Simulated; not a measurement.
A starting guess for C:

```xyz
6
Lattice="4.4600 0.0000 0.0000 -2.2300 3.8625 0.0000 0.0000 0.0000 2.5300" Properties=species:S:1:pos:R:3 pbc="T T T"
C      0.0000     3.4577     0.6325
C     -0.7644     2.1336     0.6325
C      0.7644     2.1336     0.6325
C      2.2300     0.4048     1.8975
C      2.9944     1.7288     1.8975
C      1.4656     1.7288     1.8975
```

What pressure and largest force component does the unnamed program at the PBEsol level (PAW) find here?

-4.7 GPa and 0.19 eV/Å.

Cell and atoms are relaxed under the start's symmetry. What changes?

The volume shrinks by 1.5 % and the energy changes by -2 meV/atom; space group P6_3/mmc. Structure at the end of this first relaxation, on a coarse k-mesh:
```xyz
6
Lattice="4.4355 0.0000 0.0000 -2.2178 3.8413 0.0000 0.0000 0.0000 2.5195" Properties=species:S:1:pos:R:3 pbc="T T T"
C      0.0000     3.4416     0.6299
C     -0.7627     2.1205     0.6299
C      0.7627     2.1205     0.6299
C      2.2178     0.3997     1.8896
C      2.9805     1.7208     1.8896
C      1.4550     1.7208     1.8896
```

The start of the workflow was typed in or built on a structure type. Its sites differ from those of the usual phase in this space group: another stacking or structure type. Symmetry was held in the PBEsol relaxation; whether a distortion lowers the energy is not shown.

Potentials: the earlier of the program's two PAW sets. The files were generated under PBE; for other functionals the program regenerates the frozen cores, and for LDA and PBEsol the local potential too.
